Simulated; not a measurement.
SnS$_{2}$ (CdI2 type)

```xyz
3
Lattice="3.6607 0.0000 0.0000 -1.8303 3.1703 0.0000 0.0000 0.0000 5.9652" Properties=species:S:1:pos:R:3 pbc="T T T"
Sn     0.0000     0.0000     0.0000
S      0.0000     2.1135     1.4645
S      1.8303     1.0568     4.5006
```

The slice is a (1 -1 0 0) plane (indices of the conventional cell) through the point (0.000, 0.000, 0.000) (fractional), spanned by u = [110] and v = [001] in vectors of this cell: u (3.66 Å) and v (5.97 Å, at 90° to u). It covers one period; positions are fractions (u, v).

These are r2SCAN+rVV10 (plane waves to 500 eV, PAW, scalar-relativistic) values and carry that method's errors. k mesh 10×10×6. These are valence fields of a PAW run, semicore shells included where kept as valence: close to a nucleus they are smooth pseudo fields. SnS2 was relaxed with its symmetry unable to fall.

Q: Sketch the electrostatic potential energy of an electron, from the cell's mean on this plane as a map.

A: 
```
|xxxxxxxx0000335555330000xxxxxx|
|xxxxxxxx0000335555330000xxxxxx|
|xxxxxx00002244444444220000xxxx|
|xx0000001133332222333311000000|
|000011334433221111223344331100|
|444455555544220000224455555544|
|666677776655332222335566777766|
|888888887766554444556677888888|
|999999998888777777778888999999|
|999999999999888888889999999999|
|999999999999999999999999999999|
|999999999999999999999999999999|
|999999999999999999999999999999|
|999999999999888888889999999999|
|999999998888777777778888999999|
|888888887766554444556677888888|
|666677776655332222335566777766|
|444455555544220000224455555544|
|000011334433221111223344331100|
|xx0000001133332222333311000000|
|xxxxxx00002244444444220000xxxx|
|xxxxxxxx0000335555330000xxxxxx|
|xxxxxxxx0000335555330000xxxxxx|
|xxxxxxxxxx003355553300xxxxxxxx|
```
Scale: ten equal steps from -1.00 (start of '0') to 7.26 (end of '9'), in the order '0123456789'. Values: electrostatic potential energy of an electron, from the cell's mean, in eV. The map has 15 points along u (two characters each, u = 0 at the left) and 24 along v (v = 0 in the bottom row). Points within 1 Å of a nucleus are blanked (x), as the pseudised field means little there. Values under -1 eV are set to -1. The zero, the cell's mean, hangs on the PAW cores.
